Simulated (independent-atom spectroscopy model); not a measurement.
Neutron scattering length density of Sr₄Al₆SO₁₆

Material: Sr₄Al₆SO₁₆, density 3.179 g/cm³ (from a DFT-relaxed cell). Calculated from tabulated bound coherent scattering lengths (real part) and cross sections, with absorption scaled as 1/v; nuclear scattering only.

Input settings:

```yaml
task: "neutron"
elements: ["Sr", "Al", "S", "O"]
counts: [4, 6, 1, 16]
density: 3.179   # g/cm^3
wavelength: 2.5   # A
hydrogen: "none present"
```

Wavelength 2.5 Å.

- Scattering length density: 3.46 × 10⁻⁶ Å⁻²
- Critical q: 0.0132 Å⁻¹
- Absorption coefficient: 0.0234 cm⁻¹
- Incoherent coefficient: 0.000708 cm⁻¹
- N × coherent cross section (no crystal structure): 0.245 cm⁻¹
- 1/e length, absorption and incoherent: 415 mm
- X-ray scattering length density at Cu Kα (rₑNΣf₁, Henke): 25.3 × 10⁻⁶ Å⁻²
